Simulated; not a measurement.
A starting guess for C:

```yaml
crystal:
  lattice:
    - [3.56700, 0.00000, 0.00000]
    - [-1.78350, 3.08911, 0.00000]
    - [0.00000, 0.00000, 3.37800]
  atoms:
    - { symbol: C, position: [0.23400, 0.46800, 0.25000] }
    - { symbol: C, position: [0.53200, 0.76600, 0.58333] }
    - { symbol: C, position: [0.23400, 0.76600, 0.91667] }
    - { symbol: C, position: [0.76600, 0.53200, 0.75000] }
    - { symbol: C, position: [0.46800, 0.23400, 0.08333] }
    - { symbol: C, position: [0.76600, 0.23400, 0.41667] }
```

### Question
What pressure and largest force component does DFT-r²SCAN with PAW potentials find here?

### Answer
-2.0 GPa and 0.39 eV/Å.

### Question
Cell and atoms are relaxed under the start's symmetry. What changes?

### Answer
The volume shrinks by 0.7 % and the energy changes by -2 meV/atom; space group P6_122. Structure at the end of this first relaxation, on a coarse k-mesh:
```yaml
crystal:
  lattice:
    - [3.56133, 0.00000, 0.00000]
    - [-1.78067, 3.08421, 0.00000]
    - [0.00000, 0.00000, 3.36395]
  atoms:
    - { symbol: C, position: [0.23245, 0.46491, 0.25000] }
    - { symbol: C, position: [0.53509, 0.76755, 0.58333] }
    - { symbol: C, position: [0.23245, 0.76755, 0.91667] }
    - { symbol: C, position: [0.76755, 0.53509, 0.75000] }
    - { symbol: C, position: [0.46491, 0.23245, 0.08333] }
    - { symbol: C, position: [0.76755, 0.23245, 0.41667] }
```

The start of the workflow was typed in or built on a structure type; neither database checked (COD, Materials Project) lists it. It is not the phase usual at ambient conditions (space group No. 194, 227). The r²SCAN relaxation kept the symmetry of its start; whether a distortion lowers the energy is not shown.

Potentials: the later of the program's two PAW sets.
